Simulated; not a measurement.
Input:

Input:
```yaml
crystal:
  lattice:
    - [2.0083997735, -1.9298642368, 0.0]
    - [2.0083997735, 1.9298642368, 0.0]
    - [0.0, 0.0, 3.902108807]
  atoms:
    - { symbol: H, position: [0.9281173819, 0.0718826181, 0.0687963744] }
    - { symbol: H, position: [0.0718826181, 0.9281173819, 0.9312036256] }
    - { symbol: H, position: [0.5718826181, 0.4281173819, 0.5687963744] }
    - { symbol: H, position: [0.4281173819, 0.5718826181, 0.4312036256] }
kpoints:
  mp_grid: { grid: [10, 10, 7] }
basis: { xc_grid: 2 }
hamiltonian:
  xc: lda
  pseudopotentials: { paw: { folder: ./paw }, kind: paw }
scf:
  occupations: { method: gaussian, width: 0.01 }
relax:
  f_tol: 0.01
  max_steps: 60
  cell: { stress_tol: 0.03 }
output: { eigenvalues: true }
```

Output (shortened):

```
Pseudopotential: H, paw, valence charge 1
Functional definition: SPW92
Crystal: 4 atoms, lattice volume = 30.249 Å³
Basis set: ecut = 420 eV, 601 PW (Γ), exchange–correlation on 40×40×54 points (8 copies of the dense FFT grid, shifted against one another)
Bands: 6, of which v1, the nominal top of the filled ones, is band 2 counted from 1 (1 counted from 0)
Symmetry: 8 space group operations
Space group: Cmce (ITA 64), of the structure as read, at distance tolerance 3.1e-5 Å
k-points: 124 of 700
SCF iter   1: F=—  HF=-62.950612 eV  |F-HF|=—  |Δ(HF+E_count)|=         —  Δρ=9.76e-2  dr2=2.05e0  ethr=3.10e-3  ⟨swp⟩=3.1  Hψ=5650  notcnv=0
preconditioner: auto → none
SCF iter   2: F=—  HF=-62.261899 eV  |F-HF|=—  |Δ(HF+E_count)|=   6.89e-1  Δρ=3.62e-2  dr2=2.88e-1  ethr=3.10e-3  ⟨swp⟩=2.4  Hψ=2461  notcnv=0
SCF iter   3: F=—  HF=-62.147691 eV  |F-HF|=—  |Δ(HF+E_count)|=   1.14e-1  Δρ=1.14e-3  dr2=1.62e-4  ethr=3.10e-3  ⟨swp⟩=2.5  Hψ=1469  notcnv=0
SCF iter   4: F=—  HF=-62.147682 eV  |F-HF|=—  |Δ(HF+E_count)|=   8.39e-6  Δρ=1.51e-4  dr2=5.99e-6  ethr=4.04e-6  ⟨swp⟩=2.7  Hψ=1254  notcnv=0
SCF iter   5: F=—  HF=-62.147682 eV  |F-HF|=—  |Δ(HF+E_count)|=   3.65e-7  Δρ=1.31e-5  dr2=4.20e-8  ethr=2.50e-9  ⟨swp⟩=2.5  Hψ=2565  notcnv=0
SCF iter   6: F=-62.147682 eV  HF=-62.147682 eV  |F-HF|=1.58e-11  |Δ(HF+E_count)|=   2.86e-9  Δρ=7.03e-7  dr2=1.15e-10  ethr=1.05e-9  ⟨swp⟩=1.2  Hψ=2108  notcnv=0
SCF 1 converged in 6 iterations: F = -62.147682 eV  dr2 = 1.15e-10
relax step   1: F+E_penalty+E_count = -62.14768204 eV  Δ(F+E_penalty+E_count) = +0.000e0 eV  max|allowed force component| = 2.263e-3 eV/Å  Δτ_max = 0.0000 Å  P = -0.032 GPa  Ω = 30.249 Å³  (6 SCF iters, dr2 threshold 1.00e-7 eV, accepted)
Crystal: 4 atoms, lattice volume = 30.208 Å³
Basis set: ecut = 420 eV, 593 PW (Γ), exchange–correlation on 40×40×54 points (8 copies of the dense FFT grid, shifted against one another)
iter 1 solved again at ethr=7.71e-8 eV; its pass at ethr=3.10e-3 eV (dr2=3.08e-6 eV) is discarded
SCF iter   1: F=—  HF=-62.147737 eV  |F-HF|=—  |Δ(HF+E_count)|=         —  Δρ=1.05e-4  dr2=3.03e-6  ethr=7.71e-8  ⟨swp⟩=1.0  Hψ=6431  notcnv=0
preconditioner: auto → none
SCF iter   2: F=—  HF=-62.147737 eV  |F-HF|=—  |Δ(HF+E_count)|=   8.01e-7  Δρ=3.96e-5  dr2=4.52e-7  ethr=7.58e-8  ⟨swp⟩=1.0  Hψ=744  notcnv=0
SCF iter   3: F=—  HF=-62.147737 eV  |F-HF|=—  |Δ(HF+E_count)|=   7.87e-8  Δρ=4.79e-6  dr2=1.98e-9  ethr=7.35e-11  ⟨swp⟩=2.1  Hψ=2363  notcnv=0
SCF iter   4: F=-62.147737 eV  HF=-62.147737 eV  |F-HF|=8.10e-11  |Δ(HF+E_count)|=   1.15e-9  Δρ=9.43e-7  dr2=1.56e-10  ethr=4.94e-11  ⟨swp⟩=1.5  Hψ=2110  notcnv=0
SCF 2 converged in 4 iterations: F = -62.147737 eV  dr2 = 1.56e-10
relax step   2: F+E_penalty+E_count = -62.14773651 eV  Δ(F+E_penalty+E_count) = -5.447e-5 eV  max|allowed force component| = 1.562e-4 eV/Å  Δτ_max = 0.0001 Å  P = -0.014 GPa  Ω = 30.208 Å³  energy of the carried Pulay correction = +4.919e-5 eV  (4 SCF iters, …
Crystal: 4 atoms, lattice volume = 30.145 Å³
iter 1 solved again at ethr=1.47e-7 eV; its pass at ethr=3.10e-3 eV (dr2=5.86e-6 eV) is discarded
SCF iter   1: F=—  HF=-62.147818 eV  |F-HF|=—  |Δ(HF+E_count)|=         —  Δρ=1.44e-4  dr2=5.81e-6  ethr=1.47e-7  ⟨swp⟩=1.0  Hψ=6432  notcnv=0
preconditioner: auto → none
SCF iter   2: F=—  HF=-62.147816 eV  |F-HF|=—  |Δ(HF+E_count)|=   1.35e-6  Δρ=5.61e-5  dr2=8.93e-7  ethr=1.45e-7  ⟨swp⟩=1.0  Hψ=744  notcnv=0
SCF iter   3: F=—  HF=-62.147816 eV  |F-HF|=—  |Δ(HF+E_count)|=   8.40e-8  Δρ=7.52e-6  dr2=4.76e-9  ethr=2.23e-8  ⟨swp⟩=2.0  Hψ=985  notcnv=0
SCF iter   4: F=—  HF=-62.147816 eV  |F-HF|=—  |Δ(HF+E_count)|=   2.81e-9  Δρ=1.21e-6  dr2=2.56e-10  ethr=1.19e-10  ⟨swp⟩=1.5  Hψ=834  notcnv=0
SCF iter   5: F=-62.147816 eV  HF=-62.147816 eV  |F-HF|=6.96e-13  |Δ(HF+E_count)|=  1.04e-10  Δρ=9.65e-8  dr2=1.48e-12  ethr=1.00e-12  ⟨swp⟩=5.0  Hψ=2077  notcnv=0
SCF 3 converged in 5 iterations: F = -62.147816 eV  dr2 = 1.48e-12
relax step   3: F+E_penalty+E_count = -62.14781636 eV  Δ(F+E_penalty+E_count) = -7.986e-5 eV  max|allowed force component| = 3.782e-4 eV/Å  Δτ_max = 0.0002 Å  P = +0.002 GPa  Ω = 30.145 Å³  energy of the carried Pulay correction = +1.259e-4 eV  (5 SCF iters, accepted)
Crystal: 4 atoms, lattice volume = 30.145 Å³
iter 1 solved again at ethr=1.33e-7 eV; its pass at ethr=3.10e-3 eV (dr2=5.32e-6 eV) is discarded
SCF iter   1: F=—  HF=-62.147698 eV  |F-HF|=—  |Δ(HF+E_count)|=         —  Δρ=1.17e-5  dr2=3.83e-9  ethr=1.33e-7  ⟨swp⟩=2.0  Hψ=7521  notcnv=0
preconditioner: auto → none
SCF iter   2: F=—  HF=-62.147698 eV  |F-HF|=—  |Δ(HF+E_count)|=   2.54e-8  Δρ=5.87e-6  dr2=9.30e-10  ethr=9.57e-11  ⟨swp⟩=1.2  Hψ=769  notcnv=0
SCF iter   3: F=-62.147698 eV  HF=-62.147698 eV  |F-HF|=2.91e-13  |Δ(HF+E_count)|=   2.34e-9  Δρ=8.04e-8  dr2=5.29e-13  ethr=1.00e-12  ⟨swp⟩=4.0  Hψ=2603  notcnv=0
SCF 4 converged in 3 iterations: F = -62.147698 eV  dr2 = 5.29e-13
relax step   4: F+E_penalty+E_count = -62.14769755 eV  Δ(F+E_penalty+E_count) = +1.188e-4 eV  max|allowed force component| = 4.020e-4 eV/Å  Δτ_max = 0.0000 Å  P = -0.002 GPa  Ω = 30.145 Å³  stress off target by 9.23e-3 GPa  SCF on the basis re-selected at …
basis re-selected at this cell: Δ(F+E_penalty+E_count) = +1.188e-4 eV, ΔP = -0.004 GPa vs the last step
the relaxation is at rest under the 8 symmetry operations that the run kept from its start: a minimum is not shown …
SCF converged after 3 iterations
Stability not checked: this state was not tested for a lower state beside it, because too few of the mixer's solves of this state at the end of the SCF gave a …
Free energy (F): -62.147698 eV
Harris-Foulkes:  -62.147698 eV  (|F-HF|=2.91e-13)
Internal energy: -62.147698 eV  (E = F + TS)
E sigma→0 (E₀):  -62.147698 eV
Fermi energy:    -2.503971 eV
--- Per-component energies (eV) ---
  E_band       = -31.214832
  E_kinetic    = 51.237123
  E_local      = -66.417671  (includes V_loc(G=0)·N_el)
  E_nonlocal   = 2.502178
  E_hartree    = 14.080008
  E_xc         = -33.488591
  E_vxc        = -43.722471  (∫ρ·V_xc dr)
  E_paw        = -2.279367  (= ΣΔE_a)
  E_vpaw       = -2.970129  (= ΣTr[D̂ρ^β])
  E_aug_tail   = -0.003874  (compensation charges beyond the density's cutoff)
  E_ewald      = -27.777504
  E_smearing   =  0.000000  (= −TS)
  E_closure    = 0.000000  (closes the sum)
  Σ components = -62.147698   (vs F -62.147698, Δ=0.00e0)
  [band-id]    e_kinetic+e_local+e_nonlocal+2·e_hartree+e_vxc+e_vpaw+e_augmentation_tail = -31.214829   (vs E_band -31.214832, Δ=3.33e-6)
--- Forces (eV/Å), atoms counted from 1 ---
  atom   1  H      0.00000000     0.00040200     0.00037897
  atom   2  H      0.00000000    -0.00040200    -0.00037897
  atom   3  H      0.00000000    -0.00040200     0.00037897
  atom   4  H      0.00000000     0.00040200    -0.00037897
  max |Σ_I F_I| component: 1.73e-18 eV/Å
--- Stress (GPa, compression-positive) ---
       -0.009231       0.000000       0.000000
        0.000000       0.000566       0.000000
        0.000000       0.000000       0.002320
  P = ⅓ Tr σ = -0.0021 GPa (-0.021 kbar)
--- Band table (eV; the first three rows and the last of 124) ---
  k-point 0: bands = ["-10.9716", "-6.3865", "2.5306", "9.0293", "10.4194", "10.7137"]
  k-point 1: bands = ["-10.8165", "-6.7576", "2.9068", "8.7010", "10.6724", "10.9422"]
  k-point 2: bands = ["-10.3593", "-7.6459", "3.8342", "7.6749", "10.9945", "12.3720"]
  k-point 123: bands = ["-6.5727", "-6.4248", "3.9612", "4.8898", "5.6424", "7.0417"]
--- Relaxed structure (3 steps of the walk, 3 accepted, 1 SCFs on fresh bases) ---
  F+E_penalty+E_count = -62.14769755 eV   max|allowed force component| = 4.020e-4 eV/Å   (the final SCF, on the basis selected at the relaxed cell)
  cell:  # Å, volume = 30.1453 Å³
    - [2.0052124904905475, -1.9279214182057804, 0.0]
    - [2.0052124904905475, 1.9279214182057804, 0.0]
    - [0.0, 0.0, 3.8988811069920244]
  atoms:
    - { symbol: H, position: [0.9280507227419533, 0.07194927725804667, 0.06883607779978622] }
    - { symbol: H, position: [0.07194927725804667, 0.9280507227419533, 0.9311639222002139] }
    - { symbol: H, position: [0.5719492772580466, 0.4280507227419534, 0.5688360777997864] }
    - { symbol: H, position: [0.4280507227419534, 0.5719492772580466, 0.4311639222002138] }
```

Cost: about 6 core-seconds (a rough figure) on shared cores.

The workflow started from a Materials Project entry (that database holds measured and hypothetical structures alike); the Crystallography Open Database copy checked does not list it. It is not the usual solid phase (space group No. 194). The LDA relaxation kept the symmetry of its start; its stability against distortions is not shown here. The substance is a gas or liquid at ambient conditions. A crystal of weakly bound H₂ molecules, computed with LDA, which tends to overbind such crystals, and with nuclei at rest: the zero-point motion left out here would expand solid hydrogen strongly, so the relaxed cell is much too small for the solid at low pressure.

Potentials: the earlier of the program's two PAW sets. The files were generated under PBE; for other functionals the program regenerates the frozen cores, and for LDA and PBEsol the local potential too.

The program is a plane-wave DFT code.
